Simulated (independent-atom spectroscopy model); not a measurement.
Calculated: angle-resolved photoelectron peak ratio of a uniform film on a substrate, with effective attenuation lengths from TPP-2M inelastic mean free paths (nominal band gaps) corrected for elastic scattering by the single-scattering albedo, Dirac-Hartree-Slater cross sections, magic-angle geometry in the dipole approximation. Angles are from the surface normal. Film La₂O₃ (6.03 g/cm³) on Si (2.33 g/cm³), photon energy 1486.7 eV, peaks La 3d5/2 (film) and Si 2s (substrate).

Attenuation lengths: 1.13 nm for the film peak in the film, 2.03 nm for the substrate peak in the film and 2.75 nm in the substrate.

Problem. The model is R = R∞·[1 − exp(−d/(L_f cos θ))]/exp(−d/(L_s cos θ)), with L_f and L_s the lengths of the film and substrate peaks in the film, and R∞ = 5.286 the ratio of the two bulk signals. How thick is the film?

```csv
emission angle (°),film/substrate ratio
0,1.57
10,1.60
20,1.67
30,1.82
40,2.07
45,2.24
50,2.48
55,2.79
```

Solution. d = 0.33 nm. At normal emission 1 − exp(−d/L_f) = 0.253 and exp(−d/L_s) = 0.850, which gives R ≈ 1.57.
